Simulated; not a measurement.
Relaxed Na2S (anti-fluorite):

```yaml
crystal:
  lattice:
    - [0.00000, 6.56784, 6.56784]
    - [3.28392, 0.00000, 3.28392]
    - [3.28392, 3.28392, 0.00000]
  atoms:
    - { symbol: Na, position: [0.12500, 0.25000, 0.25000] }
    - { symbol: Na, position: [0.62500, 0.25000, 0.25000] }
    - { symbol: Na, position: [0.37500, 0.75000, 0.75000] }
    - { symbol: Na, position: [0.87500, 0.75000, 0.75000] }
    - { symbol: S, position: [0.00000, 0.00000, 0.00000] }
    - { symbol: S, position: [0.50000, 0.00000, 0.00000] }
```

The atoms are displaced by Q × the pattern below (from a DFPT mode at L = (0.5, 0.0, 0.0), largest move 1; Q in Å), at fixed cell. (q is in reciprocal vectors of the primitive cell; the cell shown is doubled to hold the pattern.)

```
atom       x       y       z
----  ------  ------  ------
Na1    0.039  -0.039  -0.039
Na2   -0.039   0.039   0.039
Na3   -0.039   0.039   0.039
Na4    0.039  -0.039  -0.039
S5    -0.577   0.577   0.577
S6     0.577  -0.577  -0.577
```

Computed with PBE (plane waves to 420 eV, PAW, scalar-relativistic). k mesh 9×9×9 (Γ-centred), Fermi-Dirac smearing 0.05 eV. E stands for the smeared free energy. Stress and pressure are positive under compression. Na2S was relaxed with its symmetry unable to fall. The zero of ΔE is the undisplaced structure.

Q: Predict the ΔE (meV/cell) and P (GPa) at Q (Å) = -0.100, -0.083, -0.050, 0.017, 0.067.

A: 
```
Q (Å)   ΔE (meV/cell)  P (GPa)
------  -------------  -------
-0.100           55.5     0.09
-0.083           38.5     0.06
-0.050           13.8     0.03
0.017             1.5     0.01
0.067            24.6     0.04
```

(For displaced atoms, the force is minus the slope of the energy, and its curvature is a force constant, which sets phonon frequencies.)
